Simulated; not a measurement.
## AcCuGe (BaPtSb-type structure)

Method: PBEsol, scalar-relativistic; no spin polarisation; PAW, 600 eV, Γ-centred 8×8×8 mesh, 0.05 eV Gaussian smearing. The datasets are the program's generated set soft_2.

```xyz
3
Lattice="4.2728 0.0000 0.0000 -2.1364 3.7004 0.0000 0.0000 0.0000 4.3694" Properties=species:S:1:pos:R:3 pbc="T T T"
Ac    0.0000    0.0000    0.0000
Cu    2.1364    1.2335    2.1847
Ge    0.0000    2.4669    2.1847
```

This is a trial structure made by placing the elements on a prototype's sites, so it needn't be the stable form.

The cell above was scaled in volume, and shape and atoms were relaxed at each volume within its symmetry. Energies are counted from the cell above.

The cell is relaxed to zero pressure at this level.

| V (Å³/atom) | ΔE (meV/atom) | P from the stress (GPa) |
| --- | --- | --- |
| 22.107 | 9.43 | 3.47 |
| 22.568 | 2.19 | 1.62 |
| 23.028 | 0.00 | -0.04 |
| 23.489 | 2.35 | -1.53 |
| 23.950 | 8.74 | -2.86 |

Problem. Do the energies and the pressures agree? Compare −ΔE/ΔV between neighbouring points (1 meV/Å³ = 0.1602 GPa) with the mean of their pressures.

Solution. 
```csv
interval (Å³/atom),−ΔE/ΔV (GPa),mean P (GPa)
22.11 to 22.57,2.5,2.5
22.57 to 23.03,0.8,0.8
23.03 to 23.49,-0.8,-0.8
23.49 to 23.95,-2.2,-2.2
```
They differ by 0.03 GPa at most.

Problem. What do the two routes give for V0, B0 and B0′?

Solution. A third-order Birch–Murnaghan fit of the energies: V0 = 23.01 Å³/atom, B0 = 79 GPa, B0′ = 4.6. A polynomial of P in ln V, with B = −dP/d ln V at P = 0: V0 = 23.02 Å³/atom, B0 = 79 GPa, B0′ = 4.6.

B0·V0 = 78.9 GPa × 23.01 Å³ = 11.33 eV/atom sets the scale: near the minimum ΔE ≈ ½ B0 V0 x², with x = V/V0 − 1, and a pressure of 0.8 GPa squeezes the volume by about 1 %. At the ends of the curve: x = −3.9 % predicts 8.8 meV/atom and the run gives 9.4; x = +4.1 % predicts 9.4 meV/atom and the run gives 8.7. Compression costs more and expansion less than the parabola says, since the crystal stiffens as it shrinks; B0′ measures that.

Scalar-relativistic only: spin–orbit splittings of the heavy atoms' levels are missing. The run is a metal.

Wall-clock times with 3 atoms in the input, where recorded: PBEsol fixed-volume relaxation (4 runs), 26 to 27 s each; PBEsol single point, 35 s. They ran on 4 threads (processor not recorded). This isn't a like-for-like benchmark. The program was a development build.
